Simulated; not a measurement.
**Polymorphs of SiTe3**

Method: DFT PBE, scalar-relativistic, plane waves, PAW. All cells share a 420 eV cutoff and Γ-centred k meshes spaced at most about 0.3 Å⁻¹ (about 0.25 or finer for metals, 2π included). No spin polarisation.

The zero of energy is the elements' standard structures at the same level; no fitted shifts are applied.

These are static total energies at zero pressure. Only the structures computed here compete, so a lower one can exist. Spin–orbit coupling, which can matter for Te, is left out. The reference form of Te is held partly by dispersion forces, which this level lacks.

Invented guesses were relaxed alike, and ends that match in structure were merged. ΔE counts from the first row. Coordination counts Te atoms around Si (those within 1.25 times the shortest such distance or 1.15 times the sum of covalent radii, 1.27 where that leaves under three; a plus sign parts nearer from farther groups; the shortest distance is added where it exceeds 1.18 times the sum of covalent radii). The ends were matched against large subsets of the Crystallography Open Database and the Materials Project, so a missing match doesn't prove that a structure is unreported.

| # | reached from | type and space group | atoms | Å³/atom | coordination | ΔE (meV/atom) | gap on mesh (eV) | in databases |
| --- | --- | --- | --- | --- | --- | --- | --- | --- |
| 1 | random cell | Im-3m (No. 229) | 4 | 29.4 | Si 6 from 3.1 Å | 0 | 0.00 | no match |
| 2 | Ag3Au type (P6_3/mmc) | P6_3/mmc (No. 194) | 8 | 28.8 | Si 6 | 45 | 0.00 | no match |
| 3 | DyMg3 type (Fm-3m) | BiF3 (D0_3), Fm-3m (No. 225) | 4 | 25.8 | Si 8+6 from 3.2 Å | 287 | 0.00 | no match |
| 4 | ReO3 type (Pm-3m) | ReO3, Pm-3m (No. 221) | 4 | 38.2 | Si 6 | 340 | 0.00 | no match |
| 5 | Ta3Sb type (Pm-3n) | A15, Pm-3n (No. 223) | 8 | 26.7 | Si 12 from 3.3 Å | 396 | 0.00 | no match |
| 6 | Sc3Al type (Pm-3m) | Cu3Au (L1_2), Pm-3m (No. 221) | 4 | 26.1 | Si 12 from 3.3 Å | 409 | 0.00 | no match |

The lowest: Space group Im-3m (No. 229), cubic, a = 6.176 Å. Around Si lie 6 Te at 3.09 Å; Te has 2 Si at 3.09 Å and 4 Te at 3.09 Å. Its energy over the elements is +0.22 eV/atom. It can't be a ground state, since the elements alone are lower. An observed structure of this formula, if there is one, may be missing.

```
Si Te
1.0
    -3.08780    3.08780    3.08780
     3.08780   -3.08780    3.08780
     3.08780    3.08780   -3.08780
Si Te
1 3
Cartesian
  0.0000 0.0000 0.0000
  3.0878 0.0000 0.0000
  0.0000 3.0878 0.0000
  0.0000 0.0000 3.0878
```

The second: Space group P6_3/mmc (No. 194), hexagonal, a = 8.289 Å, c = 3.873 Å. Around Si lie 6 Te at 2.83 Å; around Te lie 2 Si at 2.83 Å. Counting Te atoms around Si, the first has Si 6 from 3.1 Å and the second has Si 6. Cells relaxed within their symmetry can be saddle points. Some structure types and database cells were kept out of the candidates from the start, so a known form may be missing.
